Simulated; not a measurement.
Given:

CeO2:
Space group Fm-3m (No. 225); a = 5.3587 Å, b = 5.3587 Å, c = 5.3587 Å, α = 90.00°, β = 90.00°, γ = 90.00°

```
atom  site  symmetry       x       y       z
----  ----  --------  ------  ------  ------
Ce      4a      m-3m  0.0000  0.0000  0.0000
O       8c      -43m  0.2500  0.2500  0.2500
```
(The calculation used a cell of 3 atoms; values per cell refer to that cell.)

This is the LDA-relaxed structure.

Task: All from DFT-LDA with PAW potentials, unless another level is named. Give the zero-point energy.

Result: 57.7 meV/atom.

Task: Next, the Hill bulk and shear moduli?

Result: 206 and 87.9 GPa.

The cell was relaxed with LDA under the symmetry of its start; phonons on a q-mesh show no instability. No spin polarisation was allowed. The 4f shell is in the valence. No Hubbard U is applied. Spin–orbit coupling is left out wherever it is not named.

Potentials: the later of the program's two PAW sets.
